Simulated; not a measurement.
# Stress against strain in Sr

```xyz
1
Lattice="0.0000 3.0423 3.0423 3.0423 0.0000 3.0423 3.0423 3.0423 0.0000" Properties=species:S:1:pos:R:3 pbc="T T T"
Sr    0.0000    0.0000    0.0000
```

The cell is COD entry 9008484, as deposited and not checked against the literature; nothing was relaxed.

Theory: DFT, LDA, all-electron LAPW, scalar-relativistic.

The runs use a Γ-centred 10×10×10 k mesh, Fermi–Dirac smearing of 0.08 eV, basis error target 0.5 meV/atom, no spin polarisation.

The strain is applied along the Cartesian axes of the cell as listed (γ is the engineering shear, twice εxy = εyz = εzx). Fractional coordinates are held (clamped ions).

σ is the change of stress from the unstrained cell, whose pressure is -1.55 GPa (positive in compression); in σ tension is positive, so slopes are stress–strain coefficients at that pressure. In a metal the k mesh adds noise.

Only quantities that a quadratic follows smoothly over the whole series are listed; rougher ones are left out.

```
      γ  σxy (GPa)
-0.0200      -0.18
-0.0100      -0.09
 0.0000       0.00
 0.0200       0.18
```

Q: Fit the series and read off the stiffness at zero strain.

A: Least-squares fits y = p0 + p1 x + p2 x² to the rows give σxy (GPa): p1 = 9, p2 = 7.5e-14. So C44 (clamped ions) = 9 GPa.

Q: One run, at γ = 0.0100, is withheld. Predict its row.

A: The fits give 0.09; the run gave 0.09.

Timing: 5 timed runs behind this needed 5 to 7 s of wall time each (median 5.3 s), on one thread of Intel Xeon Platinum 8488C (Sapphire Rapids). Launch command: `dft run input.yaml --threads 1 --pin off --max-ram 3072MiB --backend cpu --events-out ev --progress --plain --runs-dir out`. The hosts were shared with other jobs. The program was a development build.
